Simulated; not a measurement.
MgO (CsCl type, Pm-3m), PBEsol in a plane-wave PAW code. The conduction-band minimum lies at Γ, with 1 equivalent valley. Second derivatives d²E/dk² of the lowest band at one valley (eV·Å²), along Cartesian directions:

| direction | d²E/dk² |
|---|---|
| [100] | 27.92 |
| [010] | 27.92 |
| [001] | 27.92 |
| [110] | 27.93 |
| [101] | 27.93 |
| [011] | 27.93 |

Problem. Find the principal effective masses, the density-of-states mass and the conductivity mass.

Solution. Off-diagonal terms follow from H_xy = H[110] − (H_xx + H_yy)/2, and m*/mₑ = 7.620 eV·Å² over each eigenvalue: 0.27, 0.27, 0.27. One valley's DOS mass (m₁m₂m₃)^(1/3) = 0.27, conductivity mass 3/(Σ 1/mᵢ) = 0.27 mₑ.

Problem. What effective density of states Nc follows at 300 K for parabolic valleys?

Solution. Nc = 2.509e19 × 1 × (0.27)^(3/2) ≈ 3.5e18 cm⁻³.

Problem. With the computed static dielectric constant 82.0 (mean of the diagonal), estimate a hydrogenic donor's binding energy and radius.

Solution. E = 13.606 eV × 0.27/82.0² ≈ 0.55 meV; a = 0.529 Å × ε/m* ≈ 160 Å. Semilocal masses tend to be too small where the gap is.

Problem. With ε∞ = 3.78 and ω_LO = 596 cm⁻¹, what Fröhlich coupling constant follows?

Solution. α = (1/ε∞ − 1/ε0) √(m* × 13.606 eV/ħω_LO) = 1.8.

This is a known high-pressure phase of the composition, computed here at zero pressure and temperature. The cell was relaxed with PBEsol under the symmetry of its start. At this level the phase is dynamically unstable (imaginary phonons).

Potentials: the earlier of the program's two PAW sets. The files were generated under PBE; for other functionals the program regenerates the frozen cores, and for LDA and PBEsol the local potential too.
